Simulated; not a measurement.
KCaF3 (cubic perovskite, Pm-3m) at seven volumes, r²SCAN in a plane-wave PAW code, scaled uniformly. One row is withheld.

```
V (Å³/atom)  P (GPa)  gap on the k-mesh (eV)
-----------  -------  ----------------------
15.673          6.41                    7.62
16.189          3.91                    7.45
16.706          1.79                    7.29
17.223          0.00                    7.14
17.739         -1.51                    7.00
18.256         -2.79                    6.87
18.773             ?                       ?
```

Q: Fit the shown pressures and predict the withheld one.

A: P = (3/2)B₀(x^(7/2) − x^(5/2))[1 + (3/4)(B′ − 4)(x − 1)] with x = (V₀/V)^(2/3). Least squares on the six rows gives V₀ = 17.223 Å³/atom, B₀ = 54.7 GPa, B′ = 4.57. At V = 18.773, x = 0.9442 and P = -3.87 GPa. The run itself gave -3.88 GPa.

Q: Do the same for the gap.

A: A parabola in y = ln(V/V₀) gives E_g = 7.14 + (-4.8)y + (3)y² eV; at y = 0.0862 that is 6.75 eV. The run gave 6.74 eV.

The workflow started from a Materials Project entry (that database holds measured and hypothetical structures alike); the Crystallography Open Database copy checked does not list it. Whether it is the stable phase at ambient conditions was not checked. Symmetry was held in the r²SCAN relaxation; of distortions, only those at the zone centre were tested, and some modes there are weakly imaginary.

Potentials: the later of the program's two PAW sets.
